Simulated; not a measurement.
LiTaO3:
```
CELL_PARAMETERS angstrom
      2.56788     1.48256     4.59858
     -2.56788     1.48256     4.59858
      0.00000    -2.96513     4.59858
ATOMIC_POSITIONS crystal
  Li 0.28265 0.28265 0.28265
  Li 0.78265 0.78265 0.78265
  Ta 0.99953 0.99953 0.99953
  Ta 0.49953 0.49953 0.49953
  O  0.61584 0.22504 0.86513
  O  0.22504 0.86513 0.61584
  O  0.86513 0.61584 0.22504
  O  0.11584 0.36513 0.72504
  O  0.72504 0.11584 0.36513
  O  0.36513 0.72504 0.11584
```

x, y and z are the axes in which the lattice vectors are written.

### Question
Give the high-frequency dielectric tensor and the Born effective charge tensors of the independent atoms from DFPT, the unnamed program at the r²SCAN level (PAW).

### Answer

ε∞:
```
4.61  0.00  0.00
0.00  4.61  0.00
0.00  0.00  4.66
```
Z* of atom 1 (Li), rows: field, columns: displacement, in e:
```
 1.16  -0.16   0.00
 0.16   1.16   0.00
 0.00   0.00   1.03
```
Z* of atom 3 (Ta), rows: field, columns: displacement, in e:
```
 7.18   1.43   0.00
-1.43   7.18   0.00
 0.00   0.00   7.19
```
Z* of atom 5 (O), rows: field, columns: displacement, in e:
```
-3.18   1.08  -1.51
 1.05  -2.38   0.99
-1.46   1.02  -2.74
```

Static charges for comparison (Bader): Li1 +0.91, Ta3 +3.05, O5 -1.32 e. Born charges measure polarisation by displacement and can exceed these by far.

Space group R3c. The r²SCAN relaxation kept the symmetry of its start. No spin polarisation was allowed. Spin–orbit coupling is left out wherever it is not named.

Potentials: the earlier of the program's two PAW sets. The files were generated under PBE; for other functionals the program regenerates the frozen cores, and for LDA and PBEsol the local potential too.
